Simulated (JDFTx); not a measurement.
System: Pb(1 0 -1 0) (P6_3/mmc bulk; lattice of mp-20745, not re-optimised at this level), 1x1 cell of 6 atoms in 6 planes, area 20.82 Å² a face, 6.9 Å between the outermost planes in a cell 23.0 Å high; k mesh 6×4×1, Fermi width 0.01 Ha, no spin polarisation. This isn't the element's usual form at ambient conditions.

Profiles through the double layer of this slab, charged, in CANDLE, water, 0.5 M KCl; PBE, GBRV ultrasoft potentials, plane waves to 20/100 Ha, a modified build of JDFTx. z is the height above the outermost atoms, φ the plane-averaged electrostatic potential energy of an electron (zero in the bulk liquid), ρ_b the bound charge of solvent and ions, s the cavity shape function (0 in the solid, 1 in the liquid).

```tsv
z (Å)	n (e/Å³)	s	φ (eV)	ρ_b (10⁻³ e/Å³)
1.02	0.0741	0.00	-1.657	-2.11
1.49	0.0195	0.01	-0.798	-5.75
1.96	0.0051	0.09	-0.213	-6.35
2.43	0.0013	0.30	-0.093	-1.05
2.90	0.0004	0.59	-0.071	0.11
3.37	0.0001	0.84	-0.061	0.03
3.84	0.0000	0.98	-0.054	0.00
4.31	0.0000	1.00	-0.049	-0.01
4.78	0.0000	1.00	-0.044	-0.01
5.25	0.0000	1.00	-0.039	-0.01
5.71	0.0000	1.00	-0.035	-0.01
6.18	0.0000	1.00	-0.032	-0.01
6.65	0.0000	1.00	-0.028	-0.01
7.12	0.0000	1.00	-0.025	-0.01
7.59	0.0000	1.00	-0.023	-0.01
```

Task: Is the electrode positively or negatively charged, and roughly by how much?

Result: Positively: σ = 11.5 μC/cm² per face. The liquid's bound charge is of the opposite sign overall, and far from the surface φ decays with the screening length (4.3 Å).
